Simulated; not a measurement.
Monolayer CaH2Si2 (H-capped MSi2 (111) trilayer-type, P-3m1 in the vacuum cell, 5 atoms) under equal strain ε along x and y, atoms relaxed, the unnamed program at the r²SCAN+D4 level (PAW). Strained cells keep size and symmetry, so buckling is not allowed; words on stability below refer to the unstrained layer.

```
ε (%)  tension xx (N/m)
-----  ----------------
-4                    ?
-2                -1.24
0                  0.00
2                  0.81
4                  1.43
```

Task: Fit the shown tensions and predict the withheld one.

Result: A parabola gives σ = -0.04 + 51.9ε + (-388)ε² N/m, whose slope estimates C11 + C12. At ε = -0.04 that is -2.74 N/m. The run itself gave -2.98 N/m.

The layer was typed in or built on a layer type; whether it exists free-standing was not checked. The r²SCAN+D4 relaxation kept the symmetry of its start; its stability against distortions is not shown here.

Potentials: the later of the program's two PAW sets.
